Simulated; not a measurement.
## GaNi, settings compared

Run with:

```bash
dft run input.yaml --threads 1 --pin off --max-ram 2560MiB --backend cpu --events-out ev --progress --plain --runs-dir out
```

Input:

```yaml
crystal:
  lattice:
    - [2.869836, 0.0, 0.0]
    - [0.0, 2.869836, 0.0]
    - [0.0, 0.0, 2.869836]
  atoms:
    - { symbol: Ni, position: [0.5, 0.5, 0.5] }
    - { symbol: Ga, position: [0.0, 0.0, 0.0] }
  symmetry: { tolerance: 0.0003 }
kpoints:
  mp_grid: { grid: [6, 6, 6], shift: [0, 0, 0] }
magnetization:
  spin_polarized: false
scf:
  occupations: { method: fermi_dirac, width: 0.0469 }
hamiltonian:
  pseudopotentials: { kind: paw }
  xc: pbe
basis:
  ecutwfc: 420
output:
  forces: true
  stress: true
  eigenvalues: true
```

Origin of the cell: a known structure type with other elements, at an estimated volume, so it need not be a known compound.

Output of this run (shortened):

```
Pseudopotentials: kind: paw
Pseudopotential: Ni, paw, valence charge 18, recommended cutoff 420 eV (normal), Ni.paw
Pseudopotential: Ga, paw, valence charge 13, recommended cutoff 420 eV (normal), Ga.paw
Functional definition: PBE
  exchange = pbe_x(kappa = kappa, mu = beta*pi^2/3)
  correlation = pbe_c(beta = beta)
Crystal: 2 atoms, lattice volume = 23.636 Å³
Basis set: ecut = 420 eV, 461 PW (Γ), exchange–correlation on 40×40×40 points (8 copies of the dense FFT grid, shifted against one another)
Bands: 20, of which v1, the nominal top of the filled ones, is band 16 counted from 1 (15 counted from 0)
Symmetry: 48 space group operations
Space group: Pm-3m (ITA 221), of the structure as read, at distance tolerance 8.6e-4 Å
k-points: 20 of 216
[… 4 lines left out …]
Initial density: superposition of atomic densities (neutral atoms: chi_scale 0, normalization atom), corrected by the library's trained network
Functional: x = pbe(κ = 0.804, μ = 0.219515), c = pbe(β = 0.066725)
SCF iter   1: F=—  HF=-9623.395839 eV  Δρ=4.43e-3  dr2=3.16e-3
SCF iter   2: F=—  HF=-9623.395652 eV  Δρ=1.44e-3  dr2=3.15e-4
SCF iter   3: F=—  HF=-9623.395628 eV  Δρ=3.03e-4  dr2=1.30e-5  defer=3
SCF iter   4: F=—  HF=-9623.395604 eV  Δρ=7.78e-5  dr2=5.98e-7  defer=3
SCF iter   5: F=-9623.395604 eV  HF=-9623.395604 eV  Δρ=1.89e-5  dr2=1.77e-8  defer=3
SCF iter   6: F=-9623.395604 eV  HF=-9623.395604 eV  Δρ=3.21e-6  dr2=1.04e-9
SCF 1 converged in 6 iterations: F = -9623.395604 eV  dr2 = 1.04e-9
SCF converged after 6 iterations
Free energy (F): -9623.395604 eV
Harris-Foulkes:  -9623.395604 eV  (|F-HF|=4.20e-10)
Internal energy: -9623.384487 eV  (E = F + TS)
E sigma→0 (E₀):  -9623.390045 eV
Entropy (-TS):   -0.011116 eV (-5.558 meV/atom)
Fermi energy:    17.025270 eV
--- Per-component energies (eV) ---
  E_band       = -253.379707
  E_kinetic    = 403.969745
  E_local      = -5118.462144  (includes V_loc(G=0)·N_el)
  E_nonlocal   = 1065.659680
  E_hartree    = 2255.894222
  E_xc         = -155.372189
  E_vxc        = -169.491498  (∫ρ·V_xc dr)
  E_paw        = -3624.241379  (= ΣΔE_a)
  E_vpaw       = -946.846574  (= ΣTr[D̂ρ^β])
  E_aug_tail   = 0.000342  (compensation charges beyond the density's cutoff)
  E_ewald      = -4450.832766
  E_smearing   = -0.011116  (= −TS)
  Σ components = -9623.395604   (vs F -9623.395604, Δ=0.00e0)
--- Forces (eV/Å), atoms counted from 1 ---
  atom   1  Ni     0.000000    -0.000000    -0.000000
  atom   2  Ga    -0.000000    -0.000000    -0.000000
  max |Σ_I F_I| component: 0.0 eV/Å
--- Stress (GPa, compression-positive) ---
        9.003525       0.000000       0.000000
        0.000000       9.003525      -0.000000
        0.000000      -0.000000       9.003525
  P = ⅓ Tr σ = 9.0035 GPa (90.035 kbar)
```

The same input was run again with these changes:

1. `scf.occupations.method` fermi_dirac → cold; `scf.occupations.width` 0.0469 → 0.2; `hamiltonian.hubbard` default → { sites: [{ species: Ni, l: d, u_eff: 1.0 }], double_counting: amf }
2. `crystal.symmetry` { tolerance: 0.0003 } → { detect: false }; `scf.n_extra_bands` default → 1
3. `scf.occupations.width` 0.0469 → 0.1; `crystal.symmetry` { tolerance: 0.0003 } → { detect: false }
4. `basis.ecutwfc` 420 → "400 K"; `scf.max_iter` default → 100

```tsv
run	end	SCF iterations	P (GPa)	max force component (eV/Å)	moment (μB)	ΔE(σ→0) (meV/atom)
base	converged	6	9.00	0.000	–	0
1	converged	9	9.00	0.000	–	–
2	converged	6	9.00	0.000	–	0.00
3	converged	6	9.10	0.000	–	-1.34
4	input refused	0	–	–	–	–
```

Energies are compared only where functional, datasets, charge and starting cell are the same.


Caveats of the base run: no spin polarisation, so a magnetic state may lie lower; the k mesh is coarse if the cell is a metal.

Run 1: wide smearing.

The base run took 1.5 s on 1 thread of Arm Neoverse N1 (shared host), peak memory 0.28 GiB, from the program's own first density.
